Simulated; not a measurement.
## Is this ScAl₄ stable against decomposition?

Theory: DFT PBE, scalar-relativistic, plane waves, PAW. Settings: cutoff 420 eV, Γ-centred meshes spaced at most about 0.3 Å⁻¹, and about 0.25 Å⁻¹ or finer for metals (2π included), Gaussian smearing. No spin polarisation.

Energies over the elements count from the elements' standard structures at the same level, with no fitted energy shifts.

All energies are static (0 K, no zero-point motion).

The competitors are the elements and 5 reference phases of this chemical system (from databases or known types: Sc2Al, Sc3Al, ScAl, ScAl2, ScAl3), relaxed at the same level; other known phases may be missing.

The candidate was reached from: Sc and Al ordered on bcc sites, changed on relaxing.

```
Sc Al
1.0
    -1.46368    1.46368   10.32472
     1.46368   -1.46368   10.32472
     1.46368    1.46368  -10.32472
Sc Al
1 4
Direct
  0.50000 0.50000 0.00000
  0.10531 0.10531 0.00000
  0.70125 0.70125 0.00000
  0.29875 0.29875 0.00000
  0.89469 0.89469 0.00000
```

**Question.** Where does it stand against these competitors?

**Answer.** Not stable. Its formation energy is -0.135 eV/atom. The lowest competing mixture at this composition is this:

| phase | space group | source | share of atoms | ΔE_f (eV/atom) |
| --- | --- | --- | --- | --- |
| Al | - | element | 0.2000 | 0.000 |
| ScAl3 | Pm-3m (No. 221) | Materials Project | 0.8000 | -0.453 |

The mixture lies at -0.362 eV/atom, and the candidate lies 0.23 eV/atom above it. The candidate matches no cell in the subsets of the Crystallography Open Database and the Materials Project at hand. The margin is far too high for a likely synthesis.
